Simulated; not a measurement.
## Ga₂Ge₂Se₃: a first pass over candidate cells

All numbers below come from DFT PBE, scalar-relativistic, plane waves, PAW. The screen uses 420 eV, coarse Γ-centred meshes (up to 0.6 Å⁻¹ on the start cell), Gaussian smearing of 0.15 eV, tolerances of 0.08 eV/Å and 0.8 GPa and 16 steps at most, with the symmetry of each start kept. No spin polarisation. Energies are free energies per atom, good to about 0.1 eV/atom between metallic cells, end volumes are rough, and groups of ends are read at 0.1 Å.

The candidates are structure types from databases with the species swapped, cells proposed by chemical analogy and random cells on Wyckoff sites, with guessed sizes.

```tsv
#	made from	sites	V start (Å³/atom)
1	random sites (P4/mmm)	Ga 2h; Ge 1d, 1c; Se 1a, 2f	24.7
2	random sites (P3m1)	Ga 1a, 1a; Ge 1a, 1c; Se 3d	28.4
3	random sites (Cmmm)	Ga 4i; Ge 4k; Se 4k, 2c	27.3
4	random sites (P6/mmm)	Ga 2d; Ge 1b, 1a; Se 3f	23.3
5	random sites (P-62m)	Ga 2e; Ge 2d; Se 3g	27.7
6	random sites (P6/mmm)	Ga 1a, 1b; Ge 2c; Se 3f	23.0
7	random sites (P4/mmm)	Ga 1b, 1c; Ge 2h; Se 2e, 1a	27.9
8	random sites (R-3m)	Ga 6c; Ge 6c; Se 9e	23.6
9	proposed by analogy (R-3m)	Ga 6c; Ge 6c; Se 3a, 6c	21.8
10	random sites (P1)	Ga 1a, 1a; Ge 1a, 1a; Se 1a, 1a, 1a	24.6
11	random sites (P-6m2)	Ga 2i; Ge 1b, 1f; Se 1e, 2g	22.6
12	random sites (P-6m2)	Ga 2i; Ge 2g; Se 3k	24.4
13	random sites (R-3m)	Ga 3b, 3a; Ge 6c; Se 9e	26.8
14	random sites (P6/mmm)	Ga 2d; Ge 2e; Se 3f	24.1
15	Er2Al3Si2 cell (C2/m)	Ga 4i; Ge 4i; Se 4i, 2c	23.5
16	random sites (P-3m1)	Ga 2d; Ge 2d; Se 3e	25.4
17	random sites (C2/m)	Ga 2d, 2b; Ge 4e; Se 4f, 2c	23.6
18	random sites (P4/mmm)	Ga 2f; Ge 2g; Se 1b, 2h	22.9
19	random sites (I-4m2)	Ga 4f; Ge 4e; Se 4f, 2b	27.3
20	proposed by analogy (P3m1)	Ga 1b, 1a; Ge 1a, 1b; Se 1c, 1b, 1c	22.0
21	proposed by analogy (I2_13)	Ga 8a; Ge 8a; Se 12b	23.5
22	Tm2Al3Si2 cell (C2/m)	Ga 4i; Ge 4i; Se 2a, 4i	23.5
23	random sites (P4mm)	Ga 1a, 1b; Ge 2c; Se 2c, 1b	23.9
24	random sites (Cmmm)	Ga 4h; Ge 2b, 2a; Se 4i, 2d	28.0
25	Ni3Pb2Se2 cell (R-3m)	Ga 6c; Ge 3b, 3a; Se 9d	20.1
26	random sites (R-3m)	Ga 6c; Ge 3b, 3a; Se 9e	25.4
27	random sites (P4mm)	Ga 2c; Ge 2c; Se 2c, 1a	22.4
28	proposed by analogy (R-3m)	Ga 3a, 3b; Ge 6c; Se 9e	21.8
29	random sites (P-3m1)	Ga 1b, 1a; Ge 2d; Se 3e	27.1
30	random sites (Immm)	Ga 4g; Ge 2a, 2d; Se 4j, 2c	25.5
31	In2Co3S2 cell (R-3m)	Ga 3a, 3b; Ge 6c; Se 9d	19.7
```

Q: What does the screen give?

A: The lowest end has space group R-3m (No. 166) and 23.1 Å³/atom; only candidate 9 reaches it. The lowest start before relaxing, candidate 9, is that one. 2 other ends lie within 0.1 eV/atom of it, so the top isn't resolved yet.

| # | E start (eV/atom) | E end (eV/atom) | end group | V end (Å³/atom) | finished | same end as |
| --- | --- | --- | --- | --- | --- | --- |
| 9 | 0.09 | 0.00 | R-3m | 23.1 | yes | - |
| 20 | 0.15 | 0.04 | P3m1 | 25.6 | yes | - |
| 15 | 0.47 | 0.05 | C2/m | 24.0 | yes | - |
| 22 | 0.47 | 0.05 | C2/m | 24.1 | stopped early | 15 |
| 21 | 0.26 | 0.15 | I2_13 | 27.6 | yes | - |
| 10 | 2.13 | 0.17 | P1 | 28.6 | stopped early | - |
| 11 | 3.21 | 0.22 | P-6m2 | 26.3 | yes | - |
| 28 | 0.66 | 0.25 | R-3m | 27.8 | yes | - |
| 25 | 0.84 | 0.26 | R-3m | 26.1 | yes | - |
| 18 | 0.93 | 0.30 | P4/mmm | 23.9 | stopped early | - |
| 23 | 1.02 | 0.35 | P4mm | 21.7 | yes | - |
| 5 | 3.24 | 0.36 | P-62m | 46.5 | yes | - |
| 27 | 4.43 | 0.39 | P4mm | 23.1 | yes | - |
| 4 | 1.20 | 0.41 | P6/mmm | 21.2 | yes | - |
| 19 | 3.94 | 0.41 | I-4m2 | 21.8 | stopped early | - |
| 30 | 2.75 | 0.44 | Immm | 29.5 | yes | - |
| 3 | 5.14 | 0.45 | Cmmm | 26.2 | yes | - |
| 17 | 1.02 | 0.45 | C2/m | 21.8 | yes | - |
| 14 | 1.02 | 0.46 | P6/mmm | 22.0 | yes | - |
| 26 | 0.66 | 0.48 | R-3m | 22.1 | yes | - |
| 31 | 0.92 | 0.49 | R-3m | 22.7 | yes | - |
| 13 | 0.88 | 0.49 | R-3m | 22.7 | yes | 31 |
| 24 | 2.57 | 0.51 | Cmmm | 28.2 | stopped early | - |
| 29 | 3.33 | 0.52 | P-3m1 | 30.9 | yes | - |
| 2 | 3.61 | 0.53 | P3m1 | 29.8 | stopped early | - |
| 8 | 2.79 | 0.57 | R-3m | 26.7 | stopped early | - |
| 16 | 4.42 | 0.61 | P-3m1 | 31.7 | stopped early | - |
| 6 | 5.32 | 0.62 | P6/mmm | 45.8 | yes | - |
| 7 | 0.93 | 0.64 | P4/mmm | 29.0 | yes | - |
| 12 | 1.17 | 0.76 | P-6m2 | 28.5 | yes | - |
| 1 | 3.26 | 0.80 | P4/mmm | 40.8 | yes | - |

Energies count from the lowest end; groups are read at 0.1 Å. Cells stopped early, at the step cap or the time limit, are upper bounds. Ends are matched loosely, so a merged end can be a slightly distorted copy, and ends listed apart can be strained forms of one structure.

No dispersion correction is applied, so the spacing and binding between layers, chains or molecules are poorly described (R-3m, P3m1), and this can change margins and order among such cells. The runs shown took about 46 CPU minutes on Intel(R) Xeon(R) Processor @ 2.70GHz, a shared host. Some candidate types were left out of the draw beforehand, so a known form may be missing.
